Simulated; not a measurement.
Consider the following.

P$_{2}$Ru:
```yaml
crystal:
  lattice:
    - [5.14026, 0.00000, 0.00000]
    - [0.00000, 5.92164, 0.00000]
    - [0.00000, 0.00000, 2.90005]
  atoms:
    - { symbol: P, position: [0.33764, 0.87254, 0.50000] }
    - { symbol: P, position: [0.66236, 0.12746, 0.50000] }
    - { symbol: P, position: [0.83764, 0.62746, 0.00000] }
    - { symbol: P, position: [0.16236, 0.37254, 0.00000] }
    - { symbol: Ru, position: [0.50000, 0.50000, 0.50000] }
    - { symbol: Ru, position: [0.00000, 0.00000, 0.00000] }
```

This is the PBE-relaxed structure. Cartesian axes are those of the cell as given.

All from plane-wave PAW PBE, unless another level is named. Give the smallest direct gap on the standard path.

1.24 eV.

Next, the formation energy from the elements (no fitted shifts)?

-0.64 eV/atom.

What about the valence-band maximum?

on the S–R line, 28 % of the way from S (k = -0.500, -0.500, 0.141).

Next, the conduction-band minimum?

on the Γ–Z line, 45 % of the way from Γ (k = 0.000, 0.000, 0.224) (2 equivalent valleys).

Space group Pnnm. The workflow started from a Materials Project entry (that database holds measured and hypothetical structures alike); the Crystallography Open Database files this formula in space group No. 58, but the cells were not matched. Whether it is the stable phase at ambient conditions was not checked. The cell was relaxed with PBE under the symmetry of its start; its stability against distortions is not shown here. No spin polarisation was allowed. The references are the lowest solids computed at this level, not always the standard phases. Scalar-relativistic: spin–orbit coupling is off unless named, which matters more the heavier the elements.

Potentials: the later of the program's two PAW sets.
